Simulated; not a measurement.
**Structure search for TbGe₅**

Level of theory: DFT PBE, scalar-relativistic, plane waves, PAW, and for the lanthanide a 4f-in-core norm-conserving potential. All cells share a 690 eV cutoff and Γ-centred k meshes spaced at most about 0.3 Å⁻¹ (about 0.25 or finer for metals, 2π included). No spin polarisation.

The zero of energy is the elements' standard structures at the same level; no fitted shifts are applied.

Temperature and zero-point effects are left out. Larger cells and other orderings weren't all tried, so the list isn't exhaustive. For metals, differences of a few meV/atom aren't resolved.

Invented guesses were relaxed alike, and ends that match in structure were merged. ΔE counts from the first row. Coordination counts Ge atoms around Tb (those within 1.25 times the shortest such distance or 1.15 times the sum of covalent radii, 1.27 where that leaves under three; a plus sign parts nearer from farther groups). The ends were matched against large subsets of the Crystallography Open Database and the Materials Project, so a missing match doesn't prove that a structure is unreported.

| # | reached from | type and space group | atoms | Å³/atom | coordination | ΔE (meV/atom) | gap on mesh (eV) | in databases |
| --- | --- | --- | --- | --- | --- | --- | --- | --- |
| 1 | a relaxed cell, shaken at random and relaxed again | P2_1/m (No. 11) | 12 | 20.3 | Tb 13 | 0 | 0.00 | no match |
| 2 | random cell | P6/mmm (No. 191) | 6 | 20.2 | Tb 2+12 | 42 | 0.00 | no match |
| 3 | HfPd5 type (Cmmm) | Cmmm (No. 65) | 6 | 20.2 | Tb 12 | 79 | 0.00 | no match |
| 4 | random cell | Cmmm (No. 65) | 6 | 22.2 | Tb 8 | 135 | 0.00 | no match |
| 5 | random cell | I4/mmm (No. 139) | 6 | 22.6 | Tb 8 | 140 | 0.00 | no match |
| 6 | MgIn5 type (P-62m) | P-62m (No. 189) | 6 | 20.7 | Tb 6+6 | 162 | 0.00 | no match |
| 7 | LaCo5 type (P6/mmm) | CaCu5, P6/mmm (No. 191) | 6 | 21.5 | Tb 6+12 | 242 | 0.00 | no match |

The lowest: Space group P2_1/m (No. 11), monoclinic, a = 5.982 Å, b = 4.162 Å, c = 9.872 Å, β = 97.9°. Around Tb lie 11 Ge at 3.04–3.30 Å and 2 Ge at 3.48–3.49 Å; Ge on its first site has 3 Ge at 2.73 Å, 7 Ge at 2.94–3.21 Å and 2 Tb at 3.09 Å; around Ge on its second site lie 3 Ge at 2.59–2.61 Å, 2 Tb at 3.06 Å, 4 Ge at 3.33–3.45 Å and 1 Tb at 3.49 Å; Ge on its third site has 8 Ge at 2.81–3.07 Å, 3 Tb at 3.19–3.30 Å and 1 Ge at 3.45 Å; Ge on its fourth site has 3 Ge at 2.59–2.61 Å, 2 Tb at 3.06 Å, 1 Ge at 3.18 Å, 3 Ge at 3.39–3.40 Å and 1 Tb at 3.48 Å; 1 more site not described. Its energy over the elements is −0.19 eV/atom. Whether it is stable depends on the other phases of the system, which aren't compared here. An observed structure of this formula, if there is one, may be missing.

```yaml
crystal:
  lattice:
    - [5.98227, 0.00000, 0.00000]
    - [0.00000, 4.16212, 0.00000]
    - [-1.35187, 0.00000, 9.77906]
  atoms:
    - { symbol: Tb, position: [0.44733, 0.25000, 0.76922] }
    - { symbol: Tb, position: [0.55267, 0.75000, 0.23078] }
    - { symbol: Ge, position: [0.84568, 0.25000, 0.40465] }
    - { symbol: Ge, position: [0.76675, 0.75000, 0.91876] }
    - { symbol: Ge, position: [0.36262, 0.25000, 0.43225] }
    - { symbol: Ge, position: [0.19967, 0.75000, 0.91980] }
    - { symbol: Ge, position: [0.15432, 0.75000, 0.59535] }
    - { symbol: Ge, position: [0.23325, 0.25000, 0.08124] }
    - { symbol: Ge, position: [0.63738, 0.75000, 0.56775] }
    - { symbol: Ge, position: [0.80033, 0.25000, 0.08020] }
    - { symbol: Ge, position: [0.91699, 0.25000, 0.68332] }
    - { symbol: Ge, position: [0.08301, 0.75000, 0.31668] }
```

The second: Space group P6/mmm (No. 191), hexagonal, a = 4.856 Å, c = 5.934 Å. Tb is surrounded by 2 Ge at 2.97 Å and 12 Ge at 3.25 Å; Ge on a site of symmetry 3m is surrounded by 1 Ge at 2.64 Å, 3 Ge at 2.80 Å, 3 Ge at 3.10 Å, 3 Tb at 3.25 Å and 1 Ge at 3.29 Å; around Ge on a site of symmetry 6/mmm lie 2 Tb at 2.97 Å and 12 Ge at 3.10 Å. Counting Ge atoms around Tb, the first has Tb 13 and the second has Tb 2+12. The first holds Ge–Ge chains (shortest 2.59 Å); in the second the shortest Ge–Ge distance is 2.64 Å, near bonding range too. Cells relaxed within their symmetry can be saddle points. Some structure types and database cells were kept out of the candidates from the start, so a known form may be missing.

The lanthanide is trivalent by construction, without f bands, f moments or other valences. The reference runs of the other elements, and any phases without the lanthanide, used 420 eV, which shifts energies against them by under 10 meV/atom. The lanthanide's reference is the lowest of its hcp, dhcp and fcc cells.
